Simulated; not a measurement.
The cell whose phonons are given is a generated cell of HfIr3: the first start was made by placing the elements on the sites of a structure type, and the end was not matched to a known phase here, so it may be hypothetical.

Phonons of a relaxed structure of HfIr3 by density-functional perturbation theory (low response-accuracy setting, no LO–TO term) at Γ and zone-boundary points with q components 0 or ½ of the primitive reciprocal vectors. Calculation: PBEsol (plane waves to 420 eV, PAW, scalar-relativistic). Γ-centred k-mesh 10×10×16, Fermi–Dirac smearing 0.05 eV. The values are rounded to 5 cm⁻¹; in metals and narrow-gap cells they move by 10 % and more with mesh and smearing.

```yaml
crystal:
  lattice:
    - [2.79083, -3.82768, 0.00000]
    - [2.79083, 3.82768, 0.00000]
    - [0.00000, 0.00000, 2.84788]
  atoms:
    - { symbol: Hf, position: [0.00000, 0.00000, 0.00000] }
    - { symbol: Ir, position: [0.50000, 0.50000, 0.00000] }
    - { symbol: Ir, position: [0.00000, 0.50000, 0.50000] }
    - { symbol: Ir, position: [0.50000, 0.00000, 0.50000] }
```

Space group Cmmm (No. 65), AFLOW prototype AB3_oC8_65_a_bf (L1_3, as in CdPt3).

```csv
q,wavenumbers (cm⁻¹; i marks imaginary)
Γ,"0 (×3), 95, 100, 105, 120, 135, 140, 160, 165, 180"
"S (½, 0, 0)","80 (×2), 85 (×2), 125, 130, 140, 145, 155, 165 (×2), 170"
"Y (½, ½, 0)","95, 100, 105, 115 (×2), 130 (×2), 145, 155, 170, 175, 180"
"Z (0, 0, ½)","90, 95, 115, 125, 135, 140 (×2), 150 (×2), 155, 175, 240"
```

No instability shows at these points (nothing beyond 15i cm⁻¹, the threshold used here). Other wavevectors were not sampled, so this does not prove stability.

No spin polarisation in the result.
